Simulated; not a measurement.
## PaGe in the CsCl-type structure

The computed numbers are results of PBEsol, scalar-relativistic (collinear spin) in a plane-wave PAW code at 420 eV, Γ-centred 10×10×10 mesh, 0.05 eV Gaussian smearing; PAW files: the program's generated set soft_2.

```
Pa Ge
1.0
     3.47525    0.00000    0.00000
     0.00000    3.47525    0.00000
     0.00000    0.00000    3.47525
Pa Ge
1 1
Direct
  0.00000 0.00000 0.00000
  0.50000 0.50000 0.50000
```

The cell came from substitution into a structure type; whether the compound takes it is for experiment to say.

Magnetic state: non-magnetic, site spin moments none.

Cell and atoms are those of this level's equilibrium.

Path: Γ–X–M–Γ–R–X | R–M, with Γ = (0.000, 0.000, 0.000), X = (0.000, 0.500, 0.000), M = (0.500, 0.500, 0.000), R = (0.500, 0.500, 0.500) in reciprocal vectors of the calculation's cell.

Q: Is it a metal or an insulator, and if it has a gap, where are the band edges on this path?

A: A metal: bands cross the Fermi level.

Levels between -6 and 6 eV from the Fermi level at the path's named points (both spins alike):
| point | below E_F (eV) | above E_F (eV) |
| --- | --- | --- |
| Γ | -1.82 -1.82 | 0.10 0.10 0.10 0.75 0.75 0.75 1.35 4.42 4.42 4.42 5.37 5.37 5.37 |
| X | -5.18 -0.75 -0.55 -0.55 -0.12 | 0.62 0.88 0.88 1.11 1.69 1.69 |
| M | -1.56 -1.56 -1.04 -0.18 | 0.84 0.84 1.63 1.74 1.90 1.90 2.26 2.26 4.52 5.45 |
| R | -4.60 -4.60 -4.60 | 0.90 0.90 0.90 1.50 1.50 1.50 2.14 |

With 27 valence electrons in the calculation's cell and no magnetic order, the bands, two electrons each, can't all be full or empty: band theory demands a metal. (Only strong correlation, outside this picture, could make a Mott insulator of it.)

It ran for 3.8 s on 4 threads of Intel(R) Xeon(R) 6975P-C (Granite Rapids), with other jobs on the host, peak memory 0.5 GiB.

Scalar-relativistic only: spin–orbit splittings of the heavy atoms' levels are missing. The starting moments died out; a magnetic state reached from other starts isn't excluded.
